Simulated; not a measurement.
Relaxed-ion elastic tensor of Ga (hcp (Mg type), P6_3/mmc) in GPa (Voigt order), PBEsol (plane waves, PAW); density 6.51 g/cm³, 17.79 Å³ per atom.

```
64.2  60.9  50.5   0.0   0.0   0.0
60.9  64.2  50.5   0.0   0.0   0.0
50.5  50.5  78.7   0.0   0.0   0.0
 0.0   0.0   0.0  -3.2   0.0   0.0
 0.0   0.0   0.0   0.0  -3.2   0.0
 0.0   0.0   0.0   0.0   0.0   1.7
```

Q: Is the crystal mechanically stable?

A: No: the smallest eigenvalue of C is -3.2 GPa.

The start of the workflow was typed in or built on a structure type; neither database checked (COD, Materials Project) lists it. It is not the phase usual at ambient conditions (space group No. 64). The cell was relaxed with PBEsol under the symmetry of its start. At this level the phase is mechanically unstable. As this level gives no gap, shear constants depend on the k-mesh and smearing (Fermi–Dirac, 0.1 eV here). On the denser mesh and wider smearing of the elastic run this cell carries a stress of 0.3 GPa.

Potentials: the earlier of the program's two PAW sets. The files were generated under PBE; for other functionals the program regenerates the frozen cores, and for LDA and PBEsol the local potential too.
